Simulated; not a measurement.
BiTe at a changed volume — quadrupolar parameters

The cell is an entry of the Crystallography Open Database (COD), relaxed with PBE at fixed cell and then changed (volume scaled by 1.06, ions relaxed).

Space group P-3m1 (No. 164); a = 4.5087, c = 24.5217 Å, γ = 120.00°.

```csv
site,Wyckoff,site symmetry,x,y,z
Bi1,2c,3m.,0.0000,0.0000,0.1269
Bi3,2d,3m.,0.3333,0.6667,0.2909
Bi5,2d,3m.,0.6667,0.3333,0.4662
Te7,2d,3m.,0.3333,0.6667,0.0582
Te9,2d,3m.,0.6667,0.3333,0.2094
Te11,2c,3m.,0.0000,0.0000,0.3605
```

One atom of each set is listed.

The numbers come from a DFT calculation (PBE, plane waves and PAW, scalar-relativistic, 420 eV cutoff, Γ-centred 11×11×2 k-points, Fermi–Dirac smearing 0.05 eV).

C_Q = eQV_zz/h, which is 24.18 MHz for Q = 1 b and V_zz = 10²¹ V/m²; η = (V_xx − V_yy)/V_zz.

²⁰⁹Bi: I = 9/2, Q = -516.0 mb. Q values from Pyykkö, Mol. Phys. 116, 1328 (2018).

```json
{"site": "Bi1", "atoms": "2", "first shell": "6 Te at 3.10–3.30 Å", "V_zz (10²¹ V/m²)": "-0.92", "η": "0.00", "C_Q (MHz)": "11.4"}
{"site": "Bi3", "atoms": "2", "first shell": "6 Te at 3.11–3.28 Å", "V_zz (10²¹ V/m²)": "0.83", "η": "0.00", "C_Q (MHz)": "-10.4"}
{"site": "Bi5", "atoms": "2", "first shell": "3 Bi at 3.09 Å, 3 Te at 3.67 Å", "V_zz (10²¹ V/m²)": "4.20", "η": "0.00", "C_Q (MHz)": "-52.3"}
{"site": "Te7", "atoms": "2", "first shell": "3 Bi at 3.10 Å", "V_zz (10²¹ V/m²)": "-5.44", "η": "0.00", "C_Q (MHz)": "–"}
{"site": "Te9", "atoms": "2", "first shell": "6 Bi at 3.28–3.30 Å", "V_zz (10²¹ V/m²)": "6.42", "η": "0.00", "C_Q (MHz)": "–"}
{"site": "Te11", "atoms": "2", "first shell": "6 Bi at 3.11–3.67 Å", "V_zz (10²¹ V/m²)": "-2.19", "η": "0.00", "C_Q (MHz)": "–"}
```

An axis of threefold or higher order runs through Bi1, Bi3, Bi5, Te7, Te9 and Te11, so V_zz lies along it and η is zero.

Te has no stable isotope with a ground-state quadrupole moment in the table, so no C_Q is given.

The run finds no gap above 0.1 eV (a metal, or nearly one), so the gradients can move by 10 % or more with the k-mesh. Spin–orbit coupling is left out, which by the program's warning shifts gradients at and beside heavy atoms such as Bi by some per cent, and by up to a factor of two.

The relaxation (4 steps) took 97 s of wall time (5.6 min of CPU time) and 2.2 GiB at its peak, on 4 threads of Intel Xeon Platinum 8259CL CPU @ 2.50GHz (Skylake/Cascade Lake) (x86_64; 16 cores open to the job, memory cap 8.0 GiB, no GPU), a shared host with a load of 0.4 a core.
